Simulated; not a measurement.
HfSiO$_{4}$:
Space group I4₁/amd, origin choice 1 (No. 141); a = b = 6.5834 Å, c = 5.9670 Å, α = β = γ = 90.00°

| atom | site | symmetry | x | y | z |
|---|---|---|---|---|---|
| Hf | 4a | -4m2 | 0.0000 | 0.0000 | 0.0000 |
| Si | 4b | -4m2 | 0.0000 | 0.0000 | 0.5000 |
| O | 16h | .m. | 0.3152 | 0.0000 | 0.0681 |
(The calculation used a cell of 12 atoms; values per cell refer to that cell.)

Relaxed at zero pressure with the unnamed program at the PBEsol level (PAW).

The volume is raised by 3 % and shape and atoms relax at that volume. What pressure results, and how do the axes share the change?

-6.2 GPa; a 1.2 %, b 1.2 %, c 0.6 %; the energy rises by 6 meV/atom.

The gap sampled on the k-mesh is 5.39 eV before. And after?

5.24 eV.

Give the new structure.


Space group I4₁/amd, origin choice 1 (No. 141); a = 6.661 Å, b = 6.661 Å, c = 6.004 Å, α = 90.00°, β = 90.00°, γ = 90.00°

```json
[
 {"atom": "Hf", "site": "4a", "symmetry": "-4m2", "x": "0.0000", "y": "0.0000", "z": "0.0000"},
 {"atom": "Si", "site": "4b", "symmetry": "-4m2", "x": "0.0000", "y": "0.0000", "z": "0.5000"},
 {"atom": "O", "site": "16h", "symmetry": ".m.", "x": "0.3164", "y": "0.0000", "z": "0.0676"}
]
```

The phase is kept; no other phase was compared at this pressure.

Space group I4_1/amd. The PBEsol relaxation kept the symmetry of its start. The run is not spin-polarised. Scalar-relativistic: spin–orbit coupling is off unless named, which matters more the heavier the elements.

Potentials: the earlier of the program's two PAW sets. The files were generated under PBE; for other functionals the program regenerates the frozen cores, and for LDA and PBEsol the local potential too.
